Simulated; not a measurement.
GaN:
```cif
data_Ga4N4
_chemical_formula_sum 'Ga4 N4'
_space_group_name_H-M_alt 'P42/mnm'
_space_group_IT_number 136
_space_group_name_Hall '-P 4n 2n'
_cell_length_a 5.47050
_cell_length_b 5.47050
_cell_length_c 3.18330
_cell_angle_alpha 90.000
_cell_angle_beta 90.000
_cell_angle_gamma 90.000
loop_
_atom_site_label
_atom_site_type_symbol
_atom_site_symmetry_multiplicity
_atom_site_Wyckoff_symbol
_atom_site_fract_x
_atom_site_fract_y
_atom_site_fract_z
_atom_site_occupancy
Ga1 Ga 4 g 0.17940 0.17940 0.50000 1
N1 N 4 f 0.31751 0.31751 0.00000 1
```

Relaxed with PBEsol. The unnamed program at the PBEsol level (PAW) gives a gap of 1.87 eV.

What gap does HSE06 give on the same cell (PAW)?

3.18 eV, 1.30 eV more. The hybrid was solved on a coarser mesh and at special points; its gap is the smallest among all of these.

| k | v1 PBEsol | c1 PBEsol | v1 HSE06 | c1 HSE06 |
|---|---|---|---|---|
| Γ | -0.01 | 1.87 | -0.01 | 3.18 |
| Z | -1.95 | 5.62 | [?] | [?] |
| M | -1.14 | 4.59 | [?] | [?] |
| A | -1.46 | 4.34 | [?] | [?] |
| R | -1.08 | 5.29 | -1.15 | 6.72 |
| X | -0.59 | 4.13 | [?] | [?] |

Top valence (v1) and lowest conduction level (c1) in eV from each method's valence maximum (which need not be a listed point): supply the withheld HSE06 values.


- X, v1 HSE06: -0.64
- X, c1 HSE06: 5.56
- A, v1 HSE06: -1.56
- A, c1 HSE06: 5.72
- M, v1 HSE06: -1.23
- M, c1 HSE06: 6.06
- Z, v1 HSE06: -2.10
- Z, c1 HSE06: 7.05

Cost on shared cores: the PBEsol run (SCF on a 5×5×9 mesh, then bands and DOS) very roughly 60 core-seconds, the HSE06 run (SCF on 3×3×5, then a few points) very roughly 2.7 core-minutes; the tasks are unlike.

Space group P4_2/mnm. The start of the workflow was typed in or built on a structure type; neither database checked (COD, Materials Project) lists it. It is not the phase usual at ambient conditions (space group No. 186, 216). The PBEsol relaxation kept the symmetry of its start; phonons on a q-mesh show no instability. Scalar-relativistic: spin–orbit coupling is off unless named, which matters more the heavier the elements.

Potentials: the earlier of the program's two PAW sets. The files were generated under PBE; for other functionals the program regenerates the frozen cores, and for LDA and PBEsol the local potential too.
